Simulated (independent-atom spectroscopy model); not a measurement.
# Simulated characterisation of YbSi₂Ru₂

Density 8.843 g/cm³ (from a cell in the Crystallography Open Database); formula mass 431 g/mol; mass fractions Yb 40.1 %, Si 13.0 %, Ru 46.9 %.

**Photoelectron survey.** Peak areas are calculated for a homogeneous solid (computed cross sections, dipole angular factors, TPP-2M paths, tabulated binding energies of the elements, no chemical shifts). The TPP-2M gap parameter is set to 0, which shortens the paths if the solid is an insulator. Listed are full shells bound by more than 14 eV, with kinetic energy above 150 eV and area above 1 % of the strongest (a doublet is listed only if both partners pass the cuts on binding and kinetic energy, and then whole if its stronger partner passes 1 %); Auger lines and the 2s levels of N, O and F are left out, and shallow levels are bands in real solids.

Conditions: photon energy 1486.7 eV, 90° between source and analyser.

```
binding energy (eV)  assignment  relative intensity
               24.1    Yb 5p3/2                 5.1
               30.3    Yb 5p1/2                 2.5
               43.2    Ru 4p3/2                18.1
               46.3    Ru 4p1/2                 9.3
               52.0       Yb 5s                 2.8
               75.0       Ru 4s                 9.3
               99.2    Si 2p3/2                 7.9
               99.8    Si 2p1/2                 4.1
              149.7       Si 2s                16.4
              182.4    Yb 4d5/2                60.3
              191.2    Yb 4d3/2                41.4
              280.0    Ru 3d5/2               100.0
              284.2    Ru 3d3/2                69.1
              339.7    Yb 4p3/2                33.1
              388.7    Yb 4p1/2                13.9
              461.5    Ru 3p3/2                90.2
              480.5       Yb 4s                11.9
              483.3    Ru 3p1/2                44.7
              586.1       Ru 3s                33.7
```

**X-ray fluorescence.** Simulated primary fluorescence of a thick homogeneous sample (Sherman equation, xraylib cascade cross sections); no secondary enhancement or detector response. Only a fixed set of main lines is modelled (Kα, Kβ; from Sc Lℓ, Lη, Lα, Lβ1-4,6,15, Lγ1-3; from Gd Mα and Mβ, which are rough), and Siegbahn partners within 80 eV are merged at their weighted mean. Lines under 1 keV or 0.3 % are left out.

Conditions: 59.54 keV photons, incidence 45°, take-off 45° from the surface.

```
energy (keV)  assignment  relative intensity  depth (μm)
       7.411    Yb Lα1,2                 1.7         4.3
       8.313      Yb Lβ4                0.61         5.7
       8.402      Yb Lβ1                 1.5         5.9
       8.537      Yb Lβ3                0.86         6.2
       8.757   Yb Lβ2,15                0.45         6.6
      19.150      Ru Kα2                51.9          21
      19.279      Ru Kα1               100.0          22
      21.649    Ru Kβ1,3                34.7          28
      22.074      Ru Kβ2                 5.9          30
```

The depth is the 1/e sampling depth of each line in this geometry.

**Electron-excited X-ray lines.** Calculated thin-foil intensities (RBEB ionisation, xraylib yields and rates) for an ideal detector. Only a fixed set of main lines is modelled (Kα, Kβ; from Sc Lℓ, Lη, Lα, Lβ1-4,6,15, Lγ1-3; from Gd Mα and Mβ, which are rough), and Siegbahn partners within 80 eV are merged at their weighted mean. Lines under 0.5 % are left out.

Conditions: 120 keV beam, spectrum up to 20 keV.

Peaks as energy (keV) (assignment, relative intensity): 1.522 (Yb Mα1,2, 78.6), 1.570 (Yb Mβ, 20.3), 1.740 (Si Kα1,2, 81.1), 1.836 (Si Kβ1,3, 2.2), 2.253 (Ru Lℓ, 3.8), 2.382 (Ru Lη, 1.1), 2.558 (Ru Lα1,2, 100.0), 2.683 (Ru Lβ1, 36.1), 2.755 (Ru Lβ3,4, 8.3), 2.763 (Ru Lβ6, 0.68), 2.836 (Ru Lβ2,15, 5.5), 2.965 (Ru Lγ1, 2.0), 3.181 (Ru Lγ2,3, 1.4), 6.545 (Yb Lℓ, 1.9), 7.411 (Yb Lα1,2, 43.2), 8.313 (Yb Lβ4, 3.5), 8.402 (Yb Lβ1, 17.9), 8.537 (Yb Lβ3, 4.6), 8.757 (Yb Lβ2,15, 7.4), 9.780 (Yb Lγ1, 3.2), 10.121 (Yb Lγ2,3, 2.0), 19.150 (Ru Kα2, 11.2), 19.279 (Ru Kα1, 21.3).
